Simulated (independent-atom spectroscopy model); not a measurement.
X-ray reflectivity of Ag / Ga₂O₃ / GaP / MgO

Model calculation of the specular X-ray reflectivity by Parratt recursion with Névot-Croce roughness and Henke factors; no beam divergence or background; θ is the grazing angle of incidence, not 2θ. Photon energy 10000 eV; layers from the top.

```
layer  density (g/cm³)  thickness (nm)  roughness of its top (nm)
   Ag             9.72            6.43                       0.64
Ga₂O₃             5.23            36.6                       0.22
  GaP             3.65            2.27                       0.38
  MgO             3.58       substrate                       0.18
```

| θ (°) | log₁₀ R |
| --- | --- |
| 0.07 | -0.01 |
| 0.09 | -0.02 |
| 0.11 | -0.02 |
| 0.13 | -0.02 |
| 0.15 | -0.03 |
| 0.17 | -0.03 |
| 0.19 | -0.04 |
| 0.21 | -0.05 |
| 0.23 | -0.06 |
| 0.25 | -0.10 |
| 0.27 | -0.19 |
| 0.29 | -0.28 |
| 0.31 | -0.37 |
| 0.33 | -0.39 |
| 0.35 | -0.55 |
| 0.37 | -0.63 |
| 0.39 | -0.66 |
| 0.41 | -0.84 |
| 0.43 | -1.00 |
| 0.45 | -1.03 |
| 0.47 | -1.17 |
| 0.49 | -1.45 |
| 0.51 | -1.56 |
| 0.53 | -1.61 |
| 0.55 | -1.89 |
| 0.57 | -2.33 |
| 0.59 | -2.33 |
| 0.61 | -2.44 |
| 0.63 | -3.15 |
| 0.65 | -3.25 |
| 0.67 | -2.84 |
| 0.69 | -3.12 |
| 0.71 | -3.19 |
| 0.73 | -2.68 |
| 0.75 | -2.60 |
| 0.77 | -2.81 |
| 0.79 | -2.79 |
| 0.81 | -2.56 |
| 0.83 | -2.55 |
| 0.85 | -2.75 |
| 0.87 | -2.82 |
| 0.89 | -2.68 |
| 0.91 | -2.69 |
| 0.93 | -2.92 |
| 0.95 | -3.09 |
| 0.97 | -2.99 |
| 0.99 | -3.01 |
| 1.01 | -3.28 |
| 1.03 | -3.63 |
| 1.05 | -3.57 |

The reflectivity stays below one half from 0.31° on. Away from its ends the grid shows 6 minima deeper than 0.02 in log₁₀ R, and log₁₀ R is -3.6 at 1.05°. Above the critical angle this step would barely resolve the fastest fringes.
